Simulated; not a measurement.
MgO (rock salt, Fm-3m) under volume change, PBEsol (plane waves, PAW), scaled uniformly.

```csv
V (Å³/atom),E − E(relaxed) (meV/atom),P (GPa),gap on the k-mesh (eV)
8.513,43.8,18.04,5.58
8.794,18.4,11.07,5.24
9.074,4.3,5.11,4.92
9.355,0.0,0.00,4.62
9.635,3.9,-4.38,4.34
9.916,15.0,-8.13,4.08
10.197,32.1,-11.36,3.84
```

Q: What does a third-order Birch–Murnaghan fit give for V₀, B₀ and B′?

A: V₀ = 9.35 Å³/atom, B₀ = 157 GPa, B′ = 4.1.

Q: How does the gap respond to pressure near equilibrium?

A: dE_g/d ln V ≈ -9.6 eV, so dE_g/dP = −(dE_g/d ln V)/B₀ ≈ 61 meV/GPa (for the gap sampled on this mesh).

The cell was relaxed with PBEsol under the symmetry of its start.

Potentials: the later of the program's two PAW sets.
